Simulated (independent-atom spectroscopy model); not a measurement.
# X-ray reflectivity of HfN / CeO₂ / Pt / Ta / SrTiO₃

Calculated: specular X-ray reflectivity by Parratt recursion with Névot-Croce roughness and Henke factors; no beam divergence or background; θ is the grazing angle of incidence, not 2θ. Photon energy 8047.8 eV; layers from the top.

```csv
layer,density (g/cm³),thickness (nm),roughness of its top (nm)
HfN,12.79,12.5,0.91
CeO₂,7.1,56,0.76
Pt,19.45,37.2,0.66
Ta,16.12,2.36,0.79
SrTiO₃,5.12,substrate,0.15
```

```tsv
θ (°)	log₁₀ R
0.06	-0.01
0.07	-0.01
0.08	-0.01
0.09	-0.01
0.1	-0.02
0.11	-0.02
0.12	-0.02
0.13	-0.02
0.14	-0.02
0.15	-0.02
0.16	-0.03
0.17	-0.03
0.18	-0.03
0.19	-0.03
0.2	-0.03
0.21	-0.04
0.22	-0.04
0.23	-0.04
0.24	-0.04
0.25	-0.05
0.26	-0.05
0.27	-0.05
0.28	-0.05
0.29	-0.06
0.3	-0.06
0.31	-0.07
0.32	-0.07
0.33	-0.07
0.34	-0.08
0.35	-0.09
0.36	-0.10
0.37	-0.11
0.38	-0.12
0.39	-0.13
0.4	-0.15
0.41	-0.17
0.42	-0.19
0.43	-0.22
0.44	-0.27
0.45	-0.31
0.46	-0.34
0.47	-0.41
0.48	-0.54
0.49	-0.62
0.5	-0.64
0.51	-0.77
0.52	-1.09
0.53	-1.31
0.54	-1.15
0.55	-1.26
0.56	-1.85
0.57	-2.13
0.58	-1.55
0.59	-1.49
0.6	-1.77
0.61	-2.10
0.62	-1.69
0.63	-1.41
0.64	-1.42
0.65	-1.60
```

The reflectivity stays below one half from 0.45° on. Away from its ends the grid shows 3 minima deeper than 0.02 in log₁₀ R, and log₁₀ R is -1.6 at 0.65°.
